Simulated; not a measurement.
Phonons of HgS (cinnabar type, space group P3_221) at Γ, M = (0.5, 0.0, 0.0), A = (0.0, 0.0, 0.5), L = (0.5, 0.0, 0.5).

HgS (cinnabar type, space group P3_221)

```
CELL_PARAMETERS angstrom
      4.46492     0.00000     0.00000
     -2.23246     3.86673     0.00000
      0.00000     0.00000     9.75823
ATOMIC_POSITIONS crystal
  Hg 0.76921 0.00000 0.66667
  Hg 0.00000 0.76921 0.33333
  Hg 0.23079 0.23079 0.00000
  S  0.44688 0.00000 0.16667
  S  0.00000 0.44688 0.83333
  S  0.55312 0.55312 0.50000
```

All values below come from PBE (plane waves to 420 eV, PAW, scalar-relativistic). DFPT wavenumbers on a 8×8×4 k mesh, in cm⁻¹; i marks imaginary ones, q is in fractions of the reciprocal vectors of the cell shown, and the three acoustic modes at Γ are left out. The non-analytic (LO-TO) term is not included, so polar modes at Γ have their transverse values. HgS was relaxed with its symmetry unable to fall. Spin-orbit coupling is left out, though Hg is heavy. The relaxed volume of HgS is well above the measured one; the method has no dispersion term.

```
q                                                                                  wavenumbers (cm⁻¹)
-------------------  --------------------------------------------------------------------------------
Γ                                 34, 39 (×2), 49, 78 (×2), 79, 94 (×2), 270, 291 (×2), 338 (×2), 339
M = (0.5, 0.0, 0.0)    25, 26, 34, 37, 39, 43, 54, 62, 73, 97, 115, 124, 281, 300, 302, 330, 337, 350
A = (0.0, 0.0, 0.5)  17 (×2), 19, 21, 38 (×2), 59 (×2), 89, 93 (×2), 95, 275 (×2), 312, 318, 355 (×2)
L = (0.5, 0.0, 0.5)  27, 29, 33, 34 (×2), 40, 51, 69, 83, 102, 109, 116, 284, 292, 310, 321, 343, 348
```

The structure shows no imaginary mode at these points (lowest 17 cm⁻¹ at A = (0.0, 0.0, 0.5)); other wave vectors were not tested.

Highest mode: 355 cm⁻¹ at A = (0.0, 0.0, 0.5).
